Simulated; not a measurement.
Unnamed-code input:

Unnamed-code input:
```yaml
crystal:
  lattice:
    - [5.2359489654, 1.9862852682, 0.0]
    - [-5.2359489654, 1.9862852682, 0.0]
    - [-1.5345924238, 0.0, 7.1481585677]
  atoms:
    - { symbol: La, position: [0.8339140279, 0.1660859721, 0.2033166077] }
    - { symbol: La, position: [0.1660859721, 0.8339140279, 0.7966833923] }
    - { symbol: Co, position: [0.539318563, 0.460681437, 0.1547379651] }
    - { symbol: Co, position: [0.460681437, 0.539318563, 0.8452620349] }
    - { symbol: N, position: [0.3660486666, 0.6339513334, 0.0256387897] }
    - { symbol: N, position: [0.6339513334, 0.3660486666, 0.9743612104] }
    - { symbol: N, position: [0.605043782, 0.394956218, 0.3806770647] }
    - { symbol: N, position: [0.394956218, 0.605043782, 0.6193229353] }
    - { symbol: N, position: [0.3496099949, 0.6503900051, 0.4589482139] }
    - { symbol: N, position: [0.6503900051, 0.3496099949, 0.5410517861] }
kpoints:
  mp_grid: { grid: [8, 8, 4] }
  band_path:
    path:
      - [[0.0, 0.0, 0.0], [0.2876357953, 0.2876357953, 0.0]]  # Γ-C
      - [[-0.2876357953, 0.7123642047, 0.0], [-0.5, 0.5, 0.0], [0.0, 0.0, 0.0], [-0.5, 0.5, 0.5], [-0.2763205874, 0.7236794126, 0.5]]  # C_2-Y_2-Γ-M_2-D
      - [[0.2763205874, 0.2763205874, 0.5], [0.0, 0.0, 0.5], [0.0, 0.0, 0.0]]  # D_2-A-Γ
      - [[0.0, 0.5, 0.5], [0.0, 0.0, 0.0], [0.0, 0.5, 0.0]]  # L_2-Γ-V_2
      - [VBM, CBM]
    npoints: 12
basis: { xc_grid: 2 }
hamiltonian:
  xc: lda
  pseudopotentials: { kind: paw }
scf:
  n_extra_bands: 20
  convergence: { dr2_threshold: 0.0000000001 }
  occupations: { method: fixed }
checkpoint: { write: static.run }
output:
  forces: true
  stress: true
  eigenvalues: true
  cutoff_correction: 700 eV
  dos:
    e_range: [-15.0, 12.0]
    de: 0.05
    nscf_kmesh: { grid: [11, 11, 6] }
    projected: { site_lists: { cell: [Co, La, N] } }
```

Output (shortened):

```
La: projections on atomic orbitals take those of the free atom [Kr 4d10] 4f0 5s2 5p6 5d1 6s2, of charge +0.00 (hamiltonian.pseudopotentials.projection_atoms) …
Pseudopotentials: kind: paw
Pseudopotential: La, paw, valence charge 11
Pseudopotential: Co, paw, valence charge 17
Pseudopotential: N, paw, valence charge 5
Functional definition: SPW92
Crystal: 10 atoms, lattice volume = 148.683 Å³
Basis set: ecut = 420 eV, 2913 PW (Γ), exchange–correlation on 80×80×100 points (8 copies of the dense FFT grid, shifted against one another)
Bands: 63, of which v1, the nominal top of the filled ones, is band 43 counted from 1 (42 counted from 0)
Symmetry: 4 space group operations
Space group: C2/m (ITA 12), of the structure as read, at distance tolerance 5.3e-5 Å
k-points: 78 of 256
PAW frozen core: La, regenerated for the run's functional, and the local potential with it
PAW frozen core: Co, regenerated for the run's functional, and the local potential with it
PAW frozen core: N, regenerated for the run's functional, and the local potential with it
Initial wavefunctions: pseudopotential atomic-orbital guess
Eigensolver: davidson
Functional: x = slater, c = lda
SCF iter   1: F=—  HF=-24527.544257 eV  |F-HF|=—  |Δ(HF+E_count)|=         —  Δρ=1.76e-2  dr2=3.12e-1  ethr=1.77e-3  ⟨swp⟩=4.9  Hψ=15583  notcnv=0  defer=1349
all-band conjugate gradients solve this SCF's bands
preconditioner: auto → Resta (q_TF=auto, 2.490 Å⁻¹)
SCF iter   2: F=—  HF=-24527.454746 eV  |F-HF|=—  |Δ(HF+E_count)|=   8.95e-2  Δρ=7.62e-3  dr2=3.52e-2  ethr=3.63e-4  ⟨swp⟩=2.1  Hψ=7124  notcnv=0  defer=1376
SCF iter   3: F=—  HF=-24527.444079 eV  |F-HF|=—  |Δ(HF+E_count)|=   1.07e-2  Δρ=5.15e-3  dr2=3.32e-2  ethr=4.09e-5  ⟨swp⟩=2.3  Hψ=7018  notcnv=0  defer=1401
SCF iter   4: F=—  HF=-24527.452195 eV  |F-HF|=—  |Δ(HF+E_count)|=   8.12e-3  Δρ=1.18e-2  dr2=1.88e-1  ethr=3.86e-5  ⟨swp⟩=3.0  Hψ=6599  notcnv=0  defer=1390  recentre
SCF iter   5: F=—  HF=-24527.440695 eV  |F-HF|=—  |Δ(HF+E_count)|=   1.15e-2  Δρ=2.29e-3  dr2=7.00e-3  ethr=3.86e-5  ⟨swp⟩=2.6  Hψ=5259  notcnv=0  defer=1394
SCF iter   6: F=—  HF=-24527.440114 eV  |F-HF|=—  |Δ(HF+E_count)|=   5.81e-4  Δρ=3.94e-4  dr2=3.27e-4  ethr=8.14e-6  ⟨swp⟩=2.0  Hψ=5738  notcnv=0  defer=1402
SCF iter   7: F=—  HF=-24527.440095 eV  |F-HF|=—  |Δ(HF+E_count)|=   1.87e-5  Δρ=1.86e-4  dr2=6.20e-5  ethr=3.80e-7  ⟨swp⟩=2.6  Hψ=5918  notcnv=0  defer=1207
SCF iter   8: F=—  HF=-24527.440084 eV  |F-HF|=—  |Δ(HF+E_count)|=   1.09e-5  Δρ=1.33e-4  dr2=1.95e-5  ethr=7.21e-8  ⟨swp⟩=2.0  Hψ=6337  notcnv=0  defer=1207
SCF iter  15: F=-24527.440026 eV  HF=-24527.440026 eV  |F-HF|=5.82e-11  |Δ(HF+E_count)|=  1.82e-11  Δρ=1.82e-7  dr2=5.38e-11  ethr=1.00e-12  ⟨swp⟩=11.5  Hψ=28532  notcnv=0
SCF 1 converged in 15 iterations: F = -24527.440026 eV  dr2 = 5.38e-11
NSCF: frozen V_eff on 68 k-points
NSCF: frozen V_eff on 68 k-points
NSCF: frozen V_eff on 68 k-points
NSCF: frozen V_eff on 68 k-points
NSCF: frozen V_eff on 68 k-points
NSCF: frozen V_eff on 67 k-points
NSCF: frozen V_eff on 36 k-points
NSCF: frozen V_eff on 39 k-points
NSCF: frozen V_eff on 38 k-points
NSCF: frozen V_eff on 16 k-points
NSCF: frozen V_eff on 20 k-points
NSCF: frozen V_eff on 15 k-points
NSCF: frozen V_eff on 2 k-points
NSCF: frozen V_eff on 7 k-points
NSCF: frozen V_eff on 8 k-points
NSCF: frozen V_eff on 2 k-points
NSCF: frozen V_eff on 125 k-points
NSCF: frozen V_eff on 204 k-points
SCF converged after 15 iterations
Free energy (F): -24527.440026 eV
Harris-Foulkes:  -24527.440026 eV  (|F-HF|=5.82e-11)
Internal energy: -24527.440026 eV  (E = F + TS)
E sigma→0 (E₀):  -24527.440026 eV
Estimated correction to a cutoff of 700 eV: -0.056031 eV
Fermi energy:    10.294191 eV
--- Per-component energies (eV) ---
  E_band       = -878.539765
  E_kinetic    = 2077.678180
  E_local      = -12024.043188  (includes V_loc(G=0)·N_el)
  E_nonlocal   = 1408.306917
  E_hartree    = 5025.923527
  E_xc         = -944.956773
  E_vxc        = -1155.076542  (∫ρ·V_xc dr)
  E_paw        = -14104.202434  (= ΣΔE_a)
  E_vpaw       = -1237.253297  (= ΣTr[D̂ρ^β])
  E_aug_tail   = 0.000651  (compensation charges beyond the density's cutoff)
  E_ewald      = -5968.109103
  E_core_change = 1.962198  (= ΣΔE_core)
  E_smearing   =  0.000000  (= −TS)
  E_closure    =  0.000000  (closes the sum)
  Σ components = -24527.440026   (vs F -24527.440026, Δ=0.00e0)
  [band-id]    e_kinetic+e_local+e_nonlocal+2·e_hartree+e_vxc+e_vpaw+e_augmentation_tail = -878.540227   (vs E_band -878.539765, Δ=-4.62e-4)
--- Forces (eV/Å), atoms counted from 1 ---
  atom   1  La    -0.00048327     0.00000000     0.00010309
  atom   2  La     0.00048327     0.00000000    -0.00010309
  atom   3  Co     0.00055434     0.00000000    -0.00059156
  atom   4  Co    -0.00055434     0.00000000     0.00059156
  atom   5  N     -0.00059847     0.00000000     0.00030723
  atom   6  N      0.00059847     0.00000000    -0.00030723
  atom   7  N      0.00031482     0.00000000    -0.00132426
  atom   8  N     -0.00031482     0.00000000     0.00132426
  atom   9  N     -0.00019100     0.00000000    -0.00135425
  atom  10  N      0.00019100     0.00000000     0.00135425
  max |Σ_I F_I| component: 2.17e-19 eV/Å
--- Stress (GPa, compression-positive) ---
        0.001865       0.000000      -0.004512
        0.000000      -0.002692       0.000000
       -0.004512       0.000000       0.005681
  P = ⅓ Tr σ = 0.0016 GPa (0.016 kbar)
  The stress holds the Pulay correction. Without it, at fixed plane waves, as pw.x and ABINIT print it: P = -0.5561 GPa
  The stress includes an estimate of the error left by incomplete SCF convergence (largest component 0.0001 GPa).
--- Band table (eV; the first three rows and the last of 78) ---
  k-point 0: bands = ["-84.3141", "-84.2762", "-48.8366", "-48.5703", "-48.1004", "-48.0646", "-47.2976", "-47.2687", "-21.9181", "-21.8059", "-12.6039", "-12.2454", "-7.0273", "-6.4305", "-5.7642", "-5.6638", "-5.4944", "-5.4144", "-3.1642", "-3.1556", "-1.2829", "-1.1723", "1.8833", "2.6951", "2.8072", "2.9738", "2.9970", "3.7180", "4.7833", "5.4110", "5.6689", "6.0190", "6.1867", "6.3452", "7.5493", "8.2285", "8.2786", "8.4345", "8.5504", "8.7697", "8.9534", "9.2138", "9.7267", "10.8036", "11.5583", "11.6976", "11.8015", "12.0281", "12.6159", "12.6344", "12.7486", "12.8747", "12.9346", "12.9986", "13.0603", "13.0819", "13.0854", "13.1335", "13.2376", "13.2380", "13.3257", "13.5902", "13.7949"]
  k-point 1: bands = ["-84.3141", "-84.2762", "-48.8366", "-48.5703", "-48.1004", "-48.0646", "-47.2976", "-47.2687", "-21.9164", "-21.8077", "-12.6025", "-12.2469", "-7.0254", "-6.4257", "-5.7635", "-5.6632", "-5.4746", "-5.4150", "-3.3193", "-3.1406", "-1.1594", "-1.0909", "1.8919", "2.6240", "2.8106", "2.8200", "3.0020", "3.7348", "4.7782", "5.5662", "5.6118", "6.0267", "6.0449", "6.3865", "7.5268", "8.1844", "8.4297", "8.5090", "8.5806", "8.7445", "8.9563", "9.6176", "9.6765", "10.8102", "11.4408", "11.5029", "11.5993", "12.0727", "12.3979", "12.6173", "12.8431", "12.8740", "12.9586", "13.0151", "13.0529", "13.0703", "13.1003", "13.1010", "13.1756", "13.2545", "13.4097", "13.5635", "13.7718"]
  k-point 2: bands = ["-84.3141", "-84.2762", "-48.8366", "-48.5703", "-48.1004", "-48.0646", "-47.2976", "-47.2687", "-21.9147", "-21.8095", "-12.6011", "-12.2486", "-7.0234", "-6.4227", "-5.7584", "-5.6627", "-5.4557", "-5.4156", "-3.4383", "-3.1526", "-1.0588", "-0.9922", "1.8932", "2.5820", "2.6440", "2.8165", "3.0037", "3.7597", "4.8045", "5.4726", "5.7502", "5.9635", "6.0357", "6.3696", "7.5102", "8.1660", "8.5438", "8.6144", "8.6867", "8.7151", "8.9581", "9.6443", "9.9708", "11.0081", "11.1432", "11.1873", "11.4502", "12.1341", "12.4071", "12.4172", "12.8740", "12.8886", "12.9879", "13.0474", "13.0510", "13.0654", "13.0662", "13.0962", "13.1001", "13.3278", "13.3989", "13.4701", "13.7126"]
  k-point 77: bands = ["-84.3141", "-84.2762", "-48.8366", "-48.5703", "-48.1004", "-48.0646", "-47.2976", "-47.2687", "-21.9120", "-21.8067", "-12.4451", "-12.4236", "-6.9708", "-6.6572", "-5.8080", "-5.6561", "-5.4806", "-5.4217", "-3.3257", "-2.7696", "-1.2612", "-0.9664", "2.0264", "2.4053", "2.6277", "3.2332", "3.2470", "3.2545", "5.0618", "5.5854", "5.6218", "5.8249", "6.2075", "6.3039", "7.6672", "8.0418", "8.2406", "8.5737", "8.6847", "8.8607", "9.0311", "9.1590", "10.2630", "10.7217", "10.9182", "11.6267", "11.7736", "12.1123", "12.4652", "12.5177", "12.7012", "12.8270", "12.9293", "12.9801", "12.9991", "13.0002", "13.1248", "13.1423", "13.2112", "13.2659", "13.5313", "13.6036", "13.8487"]
  band table: 63 of 63 bands, residual norms ≤ 1.0e-3 eV
```

Cost: about 7 core-minutes (a rough figure) on shared cores.

The workflow started from a Materials Project entry (that database holds measured and hypothetical structures alike); the Crystallography Open Database copy checked does not list it. Its standing as an ambient phase is unchecked. Symmetry was held in the LDA relaxation; whether a distortion lowers the energy is not shown. No spin polarisation was allowed. Scalar-relativistic: spin–orbit coupling is off unless named, which matters more the heavier the elements.

Potentials: the later of the program's two PAW sets.

The unnamed code is a plane-wave DFT program.
